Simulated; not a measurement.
Rocksalt PbSe, relaxed with r2SCAN, was run in a plane-wave code under altered settings. All numbers are computed, without spin polarisation but where a row says otherwise.

```
Pb Se
1.0
     0.00000    3.08870    3.08870
     3.08870    0.00000    3.08870
     3.08870    3.08870    0.00000
Pb Se
1 1
Direct
  0.00000 0.00000 0.00000
  0.50000 0.50000 0.50000
```

The base run's other keys:
```yaml
kpoints:
  mp_grid: { grid: [6, 6, 6] }
hamiltonian:
  xc: pbe
scf:
  occupations: { method: fixed }
  n_extra_bands: 4
```

It takes 6 iterations with 1139 plane waves at 420 eV and 16 k points, and leaves a mean stress of +0.91 GPa. The gap over this mesh is 0.376 eV.

Outcomes, with energy and stress as changes against the base:
```
                                 setting            outcome  ΔF (meV/atom)  Δ mean stress (GPa)  gap on the mesh (eV)  iterations
magnetization.initial_magnetization: 2.0            refused              –                    –                     –           –
           scf.occupations: gaussian 0.5          converged           -2.8                -0.09                     –           6
                    scf.n_extra_bands: 0          converged            0.0                 0.00                 0.376           6
                       basis.ecutwfc: 80  converged, warned        +285965               +61.01                 0.840          10
                           accuracy: low          converged            0.0                 0.00                 0.376           6
                   scf.n_extra_bands: 24          converged            0.0                 0.00                 0.376           6
                      basis.ecutwfc: 350  converged, warned           +1.0                 0.00                 0.376           6
        scf.mixing.preconditioner: resta          converged            0.0                 0.00                 0.376           6
                       basis.ecutwfc: 40  converged, warned       +1147684             -2698.18                  none          13
           scf.occupations: gaussian 1.5          converged           -106                +0.47                     –           7
                    scf.n_extra_bands: 1          converged            0.0                 0.00                 0.376           6
                    hamiltonian.xc: pw91            refused              –                    –                     –           –
                    hamiltonian.xc: b3pw            refused              –                    –                     –           –
```
A dash marks a value that wasn't obtained or can't be compared. Stress is positive in compression.

- magnetization.initial_magnetization: 2.0. It is rejected at once. Error: inconsistent input (scf.occupations.method, magnetization): a σ = 0 step fill (method: fixed, or a smearing width below the step floor) with no hard lock on the total moment puts the same N_el/2 bands in each spin channel, which gives a total moment of zero, but the starting moments sum to +2.0000 μB […]
- scf.occupations: gaussian 0.5. The free energy moves by -2.8 meV an atom, the mean stress by -0.09 GPa and the gap on the mesh by +0.003 eV (to 0.378). The term −TS is -7.0 meV an atom. The width begins to be felt.
- basis.ecutwfc: 80. 113 plane waves in place of 1139. The free energy moves by +285965 meV an atom, the mean stress by +61.01 GPa and the gap on the mesh by +0.465 eV (to 0.840). The basis is too small: these are errors of the cutoff. Warned: cutoff below recommended, metallic iterate.
- basis.ecutwfc: 350. 893 plane waves in place of 1139. Warned: cutoff below recommended.
- basis.ecutwfc: 40. 27 plane waves in place of 1139. The free energy moves by +1147684 meV an atom, the mean stress by -2698.18 GPa and the gap on the mesh by -4.400 eV (no gap is left). The basis is too small: these are errors of the cutoff. Warned: band overlap at count, cutoff below recommended, metallic iterate, unresolved pair at count.
- scf.occupations: gaussian 1.5. The free energy moves by -106 meV an atom, the mean stress by +0.47 GPa and the gap on the mesh by +0.044 eV (to 0.420). The term −TS is -356 meV an atom. A width of 1.5 eV moves electrons across a gap of 0.38 eV: this is no longer the ground state.
- hamiltonian.xc: pw91. It is rejected at once. Error: YAML parse error: line 12 column 7: hamiltonian.xc: unknown variant `pw91`, expected one of […]
- hamiltonian.xc: b3pw. It is rejected at once. Error: YAML parse error: line 12 column 7: hamiltonian.xc: unknown variant `b3pw`, expected one of […]

Within 1 meV an atom, 0.1 GPa and 0.005 eV of the base stay: scf.n_extra_bands: 0; accuracy: low; scf.n_extra_bands: 24; scf.mixing.preconditioner: resta; scf.n_extra_bands: 1.

Spin-orbit coupling is left out; in compounds of Pb, Bi, Tl or Hg it can lower a gap by up to about 1 eV, split its edges or invert the bands.

Cost: 11 of the runs behind this (inputs of 2 atoms) took 0.22 to 0.52 s of wall time each (median 0.38 s), on 4 threads (processor not recorded). Among them: PBE single point, 0.39 s. Launch command: `dft run input.yaml --threads 4 --pin off --max-ram 3686MiB --backend cpu --events-out ev --progress --plain --runs-dir out`. The program was a development build.
